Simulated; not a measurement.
A distorted cell of ZrSi2 (C49 type, space group Cmcm):

```yaml
crystal:
  lattice:
    - [1.84445, -7.43130, 0.00000]
    - [1.84445, 7.43130, 0.00000]
    - [0.00000, 0.00000, 3.66690]
  atoms:
    - { symbol: Si, position: [0.94829, 0.05171, 0.75000] }
    - { symbol: Si, position: [0.93460, 0.83119, 0.25000] }
    - { symbol: Si, position: [0.24980, 0.75020, 0.75000] }
    - { symbol: Si, position: [0.75020, 0.24980, 0.25000] }
    - { symbol: Zr, position: [0.60586, 0.39414, 0.75000] }
    - { symbol: Zr, position: [0.39414, 0.60586, 0.25000] }
```

All values below come from r2SCAN (plane waves to 500 eV, PAW, scalar-relativistic). k mesh 11×11×10 (Γ-centred), Fermi-Dirac smearing 0.05 eV. E stands for the smeared free energy. Stress and pressure are positive under compression. With partly filled bands, energies and forces of such displacements shift with the k mesh and the smearing. Relaxed ZrSi2 has the space group of a phase filed in the COD or a table of measured cells, and wasn't matched to it further. The PAW data are the program's earlier set. ZrSi2 is run without spin polarisation. ZrSi2 was relaxed with its symmetry unable to fall.

Question: What forces act on the atoms (eV/Å, Cartesian)?

Answer: 
```
atom      Fx      Fy     Fz
----  ------  ------  -----
Si1   -0.210  -0.307  0.000
Si2    3.916   0.751  0.000
Si3   -0.091   0.041  0.000
Si4    0.030  -0.084  0.000
Zr5   -3.103  -0.804  0.000
Zr6   -0.543   0.403  0.000
```

Question: What is the stress tensor (GPa)?

Answer: 
```
    1.8      1.8      0.0
    1.8      1.9      0.0
    0.0      0.0      5.2
```
The pressure, a third of the trace, is 3.0 GPa.

Question: In it atom 2 sits (-0.432, 0.000, 0.000) Å away from its relaxed site. What is its energy relative to the relaxed cell?

Answer: 857 meV/cell.

(A displaced cell: forces are minus the slopes of the energy, force constants its curvatures, and phonons follow from these.)
